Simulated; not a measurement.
Formation energies at 0 K from DFT-r²SCAN with PAW potentials, against the elements in the same set-up, with no fitted corrections:

| phase | ΔH_f (eV/atom) |
|---|---|
| Co2Si, Pnma (Co on 4c, Co on 4c, Si on 4c) | -0.315 |
| CoSi, P2_13 (Co on 4a, Si on 4a) | -0.479 |
| CoSi2, fluorite or antifluorite type | -0.400 |

Q: Is CoSi2, fluorite or antifluorite type stable against these phases and the elements?

A: The lowest competing mixture is 0.67 CoSi + 0.33 Si (fractions of atoms) at -0.319 eV/atom, so it lies 81 meV/atom below it and is stable within this set. The full set behind this holds at least three quarters of the ordered compounds of these elements in the selection from the Crystallography Open Database that was checked; others could change the result.

Spin orders computed, not proven ground states: Co2Si, Pnma (Co on 4c, Co on 4c, Si on 4c) ferromagnetic. Began spin-polarised and lost the moments: CoSi2, fluorite or antifluorite type; CoSi, P2_13 (Co on 4a, Si on 4a). All cells were relaxed under the symmetry of their starts (and spin orders); stability against distortions was not tested throughout.

Potentials: the later of the program's two PAW sets.

Formation energies count from the lowest solids of the elements computed at the same level: diamond-type Si and ferromagnetic fcc Co (not hcp, cobalt's stable form at low temperature). The choice of Co phase cancels in the comparison of CoSi2 with CoSi + Si.
